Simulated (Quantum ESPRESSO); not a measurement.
Field gradients of Li₃SbS₄ from the PAW reconstruction of the field gradient on a scalar-relativistic PBE ground state (a modified build of Quantum ESPRESSO, JTH datasets), 20 Ha, k-mesh 4×4×4 through Γ:

```xyz
8
Lattice="6.1621 0.0000 0.0000 0.0000 6.1621 0.0000 0.0000 0.0000 6.1621" Properties=species:S:1:pos:R:3 pbc="T T T"
Li     0.0000     0.0000     3.0810
Li     3.0810     0.0000     0.0000
Li     0.0000     3.0810     0.0000
Sb     0.0000     0.0000     0.0000
S      1.3808     1.3808     1.3808
S      1.3808     4.7812     4.7812
S      4.7812     4.7812     1.3808
S      4.7812     1.3808     4.7812
```
The cell was made here from a computed Materials Project entry: S5 and its equivalents moved by 0.04 Å along (0.58, 0.58, 0.58), space group kept. The parent is Li3SbS4 in P-43m; whether this form has been observed was not checked. Stability against distortions was not tested.

Vzz is the sum of three terms, each taken along its main axis: the smooth valence density, the ions (nucleus and frozen core) with the augmentation charges of all other spheres, and the all-electron minus smooth density in the atom's own sphere. The split hangs on the datasets.  Cores are frozen. Against all-electron runs on small test molecules, this scheme's |Vzz| missed by −3 % on S.

```json
[
 {"site": "S (atoms 5, 6, 7, 8)", "smooth valence density": "0.066", "ions and other spheres": "0.098", "own sphere": "___", "Vzz (a.u.)": "___"}
]
```

### Question
Some entries are withheld; supply them.

### Answer

- S (atoms 5, 6, 7, 8), own sphere: 1.847
- S (atoms 5, 6, 7, 8), Vzz (a.u.): 2.012
